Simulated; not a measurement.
**Zone-centre modes in CuSn**

Theory: DFT r2SCAN, scalar-relativistic, plane waves, PAW. Cutoff 500 eV, Γ-centred 12×12×6 k-points, Gaussian smearing of 0.15 eV. No spin polarisation.

Zero of the scan (relaxed at this level; it needn't be the usual structure):

```
Cu Sn
1.0
     4.13865    0.00000    0.00000
    -2.06933    3.58418    0.00000
     0.00000    0.00000   10.02465
Cu Sn
4 4
Direct
  0.00000 0.00000 0.50000
  0.00000 0.00000 0.00000
  0.00000 0.00000 0.25000
  0.00000 0.00000 0.75000
  0.33333 0.66667 0.12500
  0.33333 0.66667 0.62500
  0.66667 0.33333 0.37500
  0.66667 0.33333 0.87500
```

Harmonic modes by finite displacements of 0.02 Å, without the LO–TO term. The cell doubles the primitive one, so its zone centre also holds the primitive cell's point q = (0, 0, 1/2).

(1) At this geometry, is the structure stable against these modes?

(2) List the wavenumbers in cm⁻¹.

## Answers

(1) Yes: no mode is imaginary beyond 10 cm⁻¹, and only the three translations lie near zero.

(2) 0, 0, 0, 69, 69, 69, 69, 105, 105, 109, 113, 113, 128, 128, 132, 164, 164, 164, 164, 181, 181, 183, 183, 230.

Cost: 1 run of about 22 core-minutes, on Oxide Virtual Turin-like Processor (Zen 5) (shared hosts).